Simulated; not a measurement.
# GePd and its competing phases

Theory: DFT PBE, scalar-relativistic, plane waves, PAW. All cells share a 420 eV cutoff and Γ-centred k meshes spaced at most about 0.3 Å⁻¹ (about 0.25 or finer for metals, 2π included). No spin polarisation.

Formation energies are uncorrected and refer to the elements' standard structures at the same level.

All energies are static (0 K, no zero-point motion).

The competitors are the elements and 5 reference phases of this chemical system (from databases or known types: Ge8Pd21, GePd, GePd2, GePd3, GePd5), relaxed at the same level; other known phases may be missing.

The candidate was reached from: random cell.

```xyz
2
Lattice="2.8821 0.0000 0.0000 -1.4411 2.4960 0.0000 0.0000 0.0000 4.9118" Properties=species:S:1:pos:R:3 pbc="T T T"
Ge    0.0000    0.0000    2.4559
Pd    0.0000    0.0000    0.0000
```

Question: Is it stable, and against what?

Answer: Not the lowest form: another structure of the same formula lies lower. Its formation energy is -0.021 eV/atom. The lowest competing phase at this composition is this:

```tsv
phase	space group	source	share of atoms	ΔE_f (eV/atom)
GePd	Pnma (No. 62)	Materials Project	1.0000	-0.456
```

The candidate lies 0.43 eV/atom above this phase (0.44 eV/atom from unrounded values). The candidate matches no cell in the subsets of the Crystallography Open Database and the Materials Project at hand. A phase this far over the hull is unlikely to be made.
